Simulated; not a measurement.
Ta2CH2O2:
```
CELL_PARAMETERS angstrom
      3.18307     0.00000     0.00000
     -1.59154     2.75662     0.00000
      0.00000     0.00000    40.00000
ATOMIC_POSITIONS crystal
  H  0.33333 0.66667 0.41429
  O  0.33333 0.66667 0.43851
  Ta 0.66667 0.33333 0.47239
  C  0.00000 0.00000 0.50000
  Ta 0.33333 0.66667 0.52761
  O  0.66667 0.33333 0.56149
  H  0.66667 0.33333 0.58571
```
The layer is periodic in x and y and isolated along z.

In-plane strain on the r²SCAN+D4-relaxed layer, atoms relaxed; r²SCAN+D4 in a plane-wave PAW code. Strained cells keep their symmetry and size, so buckling under compression is not allowed; words on stability below refer to the unstrained layer.

```tsv
strain x / y (%)	ΔE (meV/atom)	tension xx (N/m)	tension yy (N/m)	thickness (Å)	work function (eV)
-2 / -2	8.2	-5.46	-5.46	6.96	2.64
-1 / 0	0.8	-2.03	-0.60	6.88	2.59
0 / 0	0.0	0.00	0.00	6.86	2.58
1 / 0	0.6	1.54	0.71	6.83	2.55
2 / 2	[?]	[?]	[?]	[?]	[?]
4 / 4	[?]	[?]	[?]	[?]	[?]
```

Task: What belongs in the gaps?

Result: 
- 2 / 2, ΔE (meV/atom): 7.1
- 2 / 2, tension xx (N/m): 4.13
- 2 / 2, tension yy (N/m): 4.13
- 2 / 2, thickness (Å): 6.76
- 2 / 2, work function (eV): 2.47
- 4 / 4, ΔE (meV/atom): 22.7
- 4 / 4, tension xx (N/m): 4.97
- 4 / 4, tension yy (N/m): 4.97
- 4 / 4, thickness (Å): 6.63
- 4 / 4, work function (eV): 2.27

Space group P-3m1 (M2XT2 MXene (fcc sites)-type). The layer was typed in or built on a layer type; whether it exists free-standing was not checked. Symmetry was held in the r²SCAN+D4 relaxation; whether a distortion lowers the energy is not shown. The run is not spin-polarised. Spin–orbit coupling is left out wherever it is not named.

Potentials: the later of the program's two PAW sets.
